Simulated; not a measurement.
## V₄Ru: single run

Run with:

```bash
dft run input.yaml --threads 1 --pin off --max-ram 2560MiB --backend cpu --events-out ev --progress --plain --runs-dir out
```

The input file (plane waves):

```yaml
crystal:
  lattice:
    - [-3.627895, 3.627895, 3.334583]
    - [3.627895, -3.627895, 3.334583]
    - [3.627895, 3.627895, -3.334583]
  atoms:
    - { symbol: V, position: [0.2351, 0.9308, 0.3043] }
    - { symbol: V, position: [0.6808, 0.8765, 0.1957] }
    - { symbol: V, position: [0.6265, 0.9308, 0.6957] }
    - { symbol: V, position: [0.6808, 0.4851, 0.8043] }
    - { symbol: V, position: [0.5149, 0.3192, 0.1957] }
    - { symbol: V, position: [0.0692, 0.7649, 0.6957] }
    - { symbol: V, position: [0.1235, 0.3192, 0.8043] }
    - { symbol: V, position: [0.0692, 0.3735, 0.3043] }
    - { symbol: Ru, position: [0.0, 0.0, 0.0] }
    - { symbol: Ru, position: [0.75, 0.25, 0.5] }
  symmetry: { tolerance: 0.0003 }
kpoints:
  mp_grid: { grid: [4, 4, 4], shift: [0, 0, 0] }
magnetization:
  spin_polarized: false
scf:
  occupations: { method: tetrahedron }
  max_iter: 2.5
hamiltonian:
  pseudopotentials: { kind: paw }
  xc: r2scan
basis:
  ecutwfc: 500
output:
  forces: true
  stress: true
  eigenvalues: true
```

Origin of the cell: a known structure type with other elements, at an estimated volume, so it need not be a known compound.

Output:

```
Error: YAML parse error: error: line 24 column 13: invalid u64
  --> <input>:24:13
   |
22 | scf:
23 |   occupations: { method: tetrahedron }
24 |   max_iter: 2.5
   |             ^ invalid u64
25 | hamiltonian:
26 |   pseudopotentials: { kind: paw }
   |
```

What is wrong with this input?

It holds a value of the wrong type: `scf.max_iter` typed as 2.5. The program refused the input.

Time and hardware: the run behind this (10 atoms in its input) lasted 0.01 s of wall time on one thread (processor not recorded). The program was a development build.
